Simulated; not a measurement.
SiO₂ (space group Fd-3m)

```xyz
6
Lattice="0.0000 3.7006 3.7006 3.7006 0.0000 3.7006 3.7006 3.7006 0.0000" Properties=species:S:1:pos:R:3 pbc="T T T"
Si     5.5510     5.5510     5.5510
Si     3.7006     3.7006     3.7006
O      2.7755     2.7755     4.6258
O      2.7755     4.6258     2.7755
O      4.6258     4.6258     4.6258
O      4.6258     2.7755     2.7755
```

Equation-of-state scan: isotropic scaling of the cell above, V₀ being its volume. Symmetry pins the atoms to their sites.

Computed with r2SCAN (plane waves to 500 eV, PAW, scalar-relativistic). k mesh 8×8×8 (Γ-centred), Fermi-Dirac smearing 0.05 eV. Energies are smeared free energies. SiO2 was relaxed with its symmetry unable to fall. This is a high-temperature form of SiO2. ΔE is measured from the relaxed starting cell.

| V (Å³/atom) | ΔE (meV/atom) |
|---|---|
| 14.190 | 282.0 |
| 14.641 | 186.3 |
| 15.091 | 113.6 |
| 15.542 | 60.9 |
| 15.992 | 25.8 |
| 16.442 | 6.2 |
| 16.893 | 0.0 |
| 17.344 | 5.7 |
| 17.794 | 21.7 |
| 18.244 | 46.8 |
| 18.695 | 79.9 |
| 19.145 | 120.0 |
| 19.596 | 166.2 |

Q: What is the fitted pressure derivative B₀′?

A: 3.9.

Q: What bulk modulus B₀ follows from a third-order Birch-Murnaghan fit?

A: 157 GPa. Check by three points about V = 16.893 Å³/atom, step 0.451: d²E/dV² ≈ (6.2 − 2·0.0 + 5.7) meV / 0.451² = 0.0586 eV/Å⁶, and V·d²E/dV² × 160.2 = 159 GPa.

(Under strain, the slope of the energy per volume gives the stress and its curvature an elastic modulus.)
